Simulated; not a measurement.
Task: LiSn in space group P2/m (No. 10; Li on 2n, Li on 1e, Sn on 2m, Sn on 1a) is relaxed with DFT-PBE with PAW potentials. What lattice parameters of the conventional cell result?

Result: a = 5.163 Å, b = 3.228 Å, c = 7.805 Å, β = 105.7°.

Task: Give the free coordinates with the occupied sites.

Result: In one choice of origin and axes:

```tsv
atom	site	symmetry	x	y	z
Li	2n	m	0.2623	0.5000	0.3281
Li	1e	2/m	0.5000	0.5000	0.0000
Sn	2m	m	0.2474	0.0000	0.6612
Sn	1a	2/m	0.0000	0.0000	0.0000
```

The first step of the workflow began from a Materials Project structure, measured or hypothetical; the Crystallography Open Database files this formula in space group No. 10, but the cells were not matched. Its standing as an ambient phase is unchecked. Symmetry was held in the PBE relaxation; whether a distortion lowers the energy is not shown. Axis ratios of metals converge slowly with the k-mesh, so a and c are less sure than the volume. Spin–orbit coupling is left out wherever it is not named.

Potentials: the later of the program's two PAW sets.
